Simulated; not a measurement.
**Vacancy hop by nudged elastic band: LaIO**

Launch command:

```bash
dft run input.yaml --threads 4 --pin off --max-ram 8192MiB --backend cpu --events-out ev --progress --plain --runs-dir out
```

input.yaml:

```yaml
crystal:
  lattice:
    - [8.33006, 0.0, 0.0]
    - [0.0, 8.33006, 0.0]
    - [0.0, 0.0, 9.172312]
  atoms:
    - { symbol: La, position: [-0.00114672, 0.24852341, 0.13507044] }
    - { symbol: La, position: [0.25235403, 0.0062053, 0.86331682] }
    - { symbol: O, position: [0.00038333, -0.00379052, 0.00166395] }
    - { symbol: O, position: [0.25350959, 0.25042903, -0.00031747] }
    - { symbol: I, position: [-0.00133183, 0.25113447, 0.65769656] }
    - { symbol: I, position: [0.25086369, -0.00283746, 0.34101254] }
    - { symbol: La, position: [-0.00064656, 0.75223275, 0.13836638] }
    - { symbol: La, position: [0.25193197, 0.50048823, 0.86491749] }
    - { symbol: O, position: [5.711e-05, 0.49918673, 0.00107276] }
    - { symbol: O, position: [0.25060438, 0.74786537, 0.00427572] }
    - { symbol: I, position: [-0.00276849, 0.7472864, 0.66025771] }
    - { symbol: La, position: [0.49861274, 0.24767385, 0.13487965] }
    - { symbol: La, position: [0.74472716, -0.00090021, 0.86309838] }
    - { symbol: O, position: [0.5001836, 0.00243093, 0.00053526] }
    - { symbol: O, position: [0.75269514, 0.24742266, -0.00147545] }
    - { symbol: I, position: [0.50473153, 0.24507604, 0.66340554] }
    - { symbol: I, position: [0.7532533, 0.00259822, 0.3395386] }
    - { symbol: La, position: [0.50134356, 0.7515744, 0.13162889] }
    - { symbol: La, position: [0.75010271, 0.49962481, 0.86065332] }
    - { symbol: O, position: [0.49490759, 0.50004004, -0.00185332] }
    - { symbol: O, position: [0.74911063, 0.74608813, -0.00166995] }
    - { symbol: I, position: [0.50157117, 0.7488025, 0.65382056] }
    - { symbol: I, position: [0.74679019, 0.503362, 0.3381486] }
kpoints:
  mp_grid: { grid: [2, 2, 2] }
magnetization:
  spin_polarized: false
scf:
  occupations: { method: fermi_dirac, width: 0.1 }
hamiltonian:
  pseudopotentials: { kind: paw }
  xc: pbe
basis:
  ecutwfc: 420
neb:
  images: 5
  relax_end_points: true
  climbing: true
  f_tol: 0.1
  max_iterations: 40
  order_check: false
  final_atoms:
    - { symbol: La, position: [-0.00114672, 0.24852341, 0.13507044] }
    - { symbol: La, position: [0.25235403, 0.0062053, 0.86331682] }
    - { symbol: O, position: [0.00038333, -0.00379052, 0.00166395] }
    - { symbol: O, position: [0.25350959, 0.25042903, -0.00031747] }
    - { symbol: I, position: [-0.00133183, 0.25113447, 0.65769656] }
    - { symbol: I, position: [0.25100428, -0.49734517, 0.33803082] }
    - { symbol: La, position: [-0.00064656, 0.75223275, 0.13836638] }
    - { symbol: La, position: [0.25193197, 0.50048823, 0.86491749] }
    - { symbol: O, position: [5.711e-05, 0.49918673, 0.00107276] }
    - { symbol: O, position: [0.25060438, 0.74786537, 0.00427572] }
    - { symbol: I, position: [-0.00276849, 0.7472864, 0.66025771] }
    - { symbol: La, position: [0.49861274, 0.24767385, 0.13487965] }
    - { symbol: La, position: [0.74472716, -0.00090021, 0.86309838] }
    - { symbol: O, position: [0.5001836, 0.00243093, 0.00053526] }
    - { symbol: O, position: [0.75269514, 0.24742266, -0.00147545] }
    - { symbol: I, position: [0.50473153, 0.24507604, 0.66340554] }
    - { symbol: I, position: [0.7532533, 0.00259822, 0.3395386] }
    - { symbol: La, position: [0.50134356, 0.7515744, 0.13162889] }
    - { symbol: La, position: [0.75010271, 0.49962481, 0.86065332] }
    - { symbol: O, position: [0.49490759, 0.50004004, -0.00185332] }
    - { symbol: O, position: [0.74911063, 0.74608813, -0.00166995] }
    - { symbol: I, position: [0.50157117, 0.7488025, 0.65382056] }
    - { symbol: I, position: [0.74679019, 0.503362, 0.3381486] }
```

Origin of the cell: a database entry, scaled a little.

The cell is 2×2×1 cells of LaIO with one I taken out; atom 6 (I) hops into the empty site, 4.12 Å away before the end points are relaxed. All atoms were shaken by about 0.02 Å first.

Output (shortened):

```
Warning: neb: disabling space-group detection — the band's intermediate images generally break the endpoint symmetry, so no spatial operation reduces the k-mesh or symmetrises the density, ex […]
Pseudopotentials: kind: paw
Pseudopotential: La, paw, valence charge 11, recommended cutoff 420 eV (normal), La.paw
Pseudopotential: O, paw, valence charge 6, recommended cutoff 420 eV (normal), O.paw
Pseudopotential: I, paw, valence charge 17, recommended cutoff 420 eV (normal), I.paw
Functional definition: PBE
  exchange = pbe_x(kappa = kappa, mu = beta*pi^2/3)
  correlation = pbe_c(beta = beta)
parallel-image band execution: 4 concurrent image workers
NEB image 0
Crystal: 23 atoms, lattice volume = 636.466 Å³
Basis set: ecut = 420 eV, 12463 PW (Γ), exchange–correlation on 120×120×128 points (8 copies of the dense FFT grid, shifted against one another)
[… 9 lines left out …]
Initial density: superposition of atomic densities (neutral atoms: chi_scale 0, normalization atom), corrected by the library's trained network
Functional: x = pbe(κ = 0.804, μ = 0.219515), c = pbe(β = 0.066725)
SCF iter   1: F=—  HF=-107174.303196 eV  Δρ=4.18e-3  dr2=5.55e-1
SCF iter   2: F=—  HF=-107174.208262 eV  Δρ=4.00e-3  dr2=1.96e-1  defer=4
SCF iter   3: F=—  HF=-107174.229853 eV  Δρ=3.43e-3  dr2=1.53e-1  defer=4
[… 8 lines left out …]
SCF iter  12: F=—  HF=-107174.202652 eV  Δρ=4.87e-6  dr2=3.39e-7
SCF iter  13: F=—  HF=-107174.202652 eV  Δρ=3.92e-6  dr2=1.38e-7
SCF iter  14: F=-107174.202652 eV  HF=-107174.202652 eV  Δρ=3.37e-6  dr2=9.14e-8
NEB iter   1: max|band force component| = 3.859e0 eV/Å  barrier→ = 1.9759 eV  barrier← = 1.9758 eV  Δτ_max = 0.1978 Å  (106 SCF iters)
NEB iter   2: max|band force component| = 1.091e0 eV/Å  barrier→ = 1.2449 eV  barrier← = 1.2449 eV  Δτ_max = 0.1570 Å  (64 SCF iters)
NEB iter   3: max|band force component| = 4.333e-1 eV/Å  barrier→ = 1.0831 eV  barrier← = 1.0831 eV  CI = image 3  Δτ_max = 0.0267 Å  (59 SCF iters)
NEB iter   4: max|band force component| = 1.284e-1 eV/Å  barrier→ = 1.0558 eV  barrier← = 1.0557 eV  CI = image 3  Δτ_max = 0.0137 Å  (50 SCF iters)
NEB iter   5: max|band force component| = 5.004e-2 eV/Å  barrier→ = 1.0508 eV  barrier← = 1.0508 eV  CI = image 3  Δτ_max = 0.0000 Å  (39 SCF iters)
--- NEB band (7 images, 5 band iterations, 318 SCF iterations, 77 more in tests of the images' electronic states and relaxations of end points) ---
  forward barrier  = 1.050828 eV
  backward barrier = 1.050788 eV
  lagrangian_above_aufbau_ev (what the smearing adds, to first order; not taken off the barriers): saddle image -0.110304 eV, end points -0.073382 and -0.073366 eV
  climbing image's point = of an order that was not read
  energies are F+E_penalty+E_count in eV, relative to image 0
  image     s (Å)  Δ vs image 0  max|band force component| (eV/Å)
      0    0.0000      0.000000                                 —
      1    0.7043      0.272395                          1.588e-2
      2    1.4085      0.767777                          4.398e-2
  *   3    2.1127      1.050828                          5.004e-2
      4    2.8169      0.767769                          4.410e-2
      5    3.5212      0.272347                          1.578e-2
      6    4.2256      0.000040                                 —
```

The converged band:

```json
{"image": "0", "path over all atoms (Å)": "0.00", "ΔF (eV)": "0.000", "I x": "2.08", "y": "0.00", "z (Å)": "3.06"}
{"image": "1", "path over all atoms (Å)": "0.70", "ΔF (eV)": "0.272", "I x": "2.08", "y": "-0.68", "z (Å)": "3.23"}
{"image": "2", "path over all atoms (Å)": "1.41", "ΔF (eV)": "0.768", "I x": "2.08", "y": "-1.37", "z (Å)": "3.37"}
{"image": "3", "path over all atoms (Å)": "2.11", "ΔF (eV)": "1.051", "I x": "2.08", "y": "-2.08", "z (Å)": "3.42"}
{"image": "4", "path over all atoms (Å)": "2.82", "ΔF (eV)": "0.768", "I x": "2.08", "y": "-2.80", "z (Å)": "3.37"}
{"image": "5", "path over all atoms (Å)": "3.52", "ΔF (eV)": "0.272", "I x": "2.08", "y": "-3.49", "z (Å)": "3.23"}
{"image": "6", "path over all atoms (Å)": "4.23", "ΔF (eV)": "0.000", "I x": "2.08", "y": "-4.17", "z (Å)": "3.06"}
```

Highest image (3), forces in eV/Å:

```xyz
23
Lattice="8.330 0.000 0.000 0.000 8.330 0.000 0.000 0.000 9.172" Properties=species:S:1:pos:R:3:forces:R:3 pbc="T T T" image=3
La   -0.039    2.080    1.155    0.005    0.000    0.015
La    2.083    0.016    7.961    0.000    0.012    0.007
O     0.008    0.032   -0.009    0.003    0.016   -0.001
O     2.083    2.080    0.074    0.000    0.000   -0.004
I     0.040    2.080    6.037   -0.004    0.000    0.002
I     2.083   -2.085    3.419    0.000    0.000   -0.004
La   -0.028    6.245    1.077    0.007    0.000   -0.016
La    2.083    4.144    7.961    0.000   -0.012    0.008
O     0.009    4.128   -0.009    0.003   -0.016   -0.002
O     2.083    6.245   -0.068    0.000    0.000    0.000
I    -0.078    6.245    6.231    0.005    0.000    0.003
La    4.205    2.080    1.155   -0.005    0.000    0.015
La    6.248    0.012    7.929    0.000    0.038   -0.018
O     4.158    0.033   -0.009   -0.003    0.016   -0.002
O     6.248    2.080   -0.034    0.000    0.000   -0.021
I     4.126    2.080    6.037    0.004    0.000    0.002
I     6.248   -0.017    3.041    0.000    0.013   -0.002
La    4.194    6.245    1.077   -0.008    0.000   -0.016
La    6.248    4.148    7.929    0.000   -0.038   -0.018
O     4.158    4.128   -0.009   -0.003   -0.015   -0.001
O     6.248    6.245   -0.081    0.000    0.000    0.050
I     4.244    6.245    6.231   -0.005    0.000    0.003
I     6.248    4.177    3.041    0.000   -0.013   -0.002
```

Barrier of this path: 1.05 eV forwards, 1.05 eV backwards, after 5 band iterations.

Caveats: no moments, though an odd count or open d shells may carry them; no spin-orbit coupling, though heavy elements are present; the k mesh is coarse if the cell is a metal; a small cell with a neutral vacancy and no spin, whose shape can make like sites unlike; the cell is held at a rescaled volume, and strain moves barriers; the hop was drawn among near neighbours and need not be the easiest path; few images and a loose tolerance, and neither the top nor the ends were tested for their order.

Time: 8.5 min on 4 threads of Intel(R) Xeon(R) 6975P-C (Granite Rapids) (shared host), peak memory 4.8 GiB, from the program's own first density.
